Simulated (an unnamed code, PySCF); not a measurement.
Problem. Name substances whose values fall in all of these windows: orbital gap 4.8 to 6.2 eV (PBE/def2-TZVP, PySCF); atomisation energy De 290 to 380 kcal/mol (CCSD(T)/CBS(def2-TZVPPD,def2-QZVPPD), the unnamed code); dipole moment 0.59 to 0.85 D (M06-2X/def2-TZVP, PySCF).

Solution. Several could match; the one computed here: 

| substance | orbital gap | atomisation energy De | dipole moment | conditions |
|---|---|---|---|---|
| HBr3Si (SMILES Br[SiH](Br)Br) | 5.39 eV | 328.6 kcal/mol | 0.77 D | gas phase, geometry ωB97X-D3(BJ)/def2-SVP; geometry B3LYP-D3(BJ)/def2-TZVP (unnamed code). Frozen core, no spin-orbit coupling |

Stability and synthesis are not judged here.
